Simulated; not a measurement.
The relaxed structure here is a generated cell of Rh: the first start was made by a random draw of sites in a space group, and the end was not matched to a known phase here, so it may be hypothetical. Known forms of Rh include space group No. 225.

A relaxed structure of Rh. These are r2SCAN (plane waves to 500 eV, PAW, scalar-relativistic) values and carry that method's errors.

```cif
data_Rh4
_chemical_formula_sum 'Rh4'
_space_group_name_H-M_alt 'P 1'
_space_group_IT_number 1
_cell_length_a 2.68869
_cell_length_b 2.68869
_cell_length_c 8.77984
_cell_angle_alpha 90.000
_cell_angle_beta 90.000
_cell_angle_gamma 120.000
loop_
_space_group_symop_operation_xyz
  'x, y, z'
loop_
_atom_site_label
_atom_site_type_symbol
_atom_site_fract_x
_atom_site_fract_y
_atom_site_fract_z
_atom_site_occupancy
Rh1 Rh 0.33333 0.66667 0.75000 1
Rh2 Rh 0.66667 0.33333 0.25000 1
Rh3 Rh 0.00000 0.00000 0.00000 1
Rh4 Rh 0.00000 0.00000 0.50000 1
```

### Question
Determine the symmetry and give the standard cell with its independent sites.

### Answer
Space group P6₃/mmc (No. 194); a = 2.689 Å, b = 2.689 Å, c = 8.780 Å, α = 90.00°, β = 90.00°, γ = 120.00°

```tsv
atom	site	symmetry	x	y	z
Rh	2d	-6m2	0.6667	0.3333	0.2500
Rh	2a	-3m.	0.0000	0.0000	0.0000
```

This is the AFLOW prototype A_hP4_194_ac (A3', as in La).

### Question
Give the shortest distances between elements (the closest pairs, up to four, under 3.6 Å).

### Answer
Rh–Rh 2.69 Å.

The volume per atom is 13.74 Å³. The band gap is no gap (metallic). The density of states at the Fermi level is about 1.3 states/eV/atom (0.05 eV Fermi–Dirac broadening, 20×20×6 k-mesh).

The run was done without spin polarisation, so magnetism was not tested.

It was reached from a disturbed copy of a P4₂/mmc (No. 131) cell, against which it lies -0.47 eV/atom.
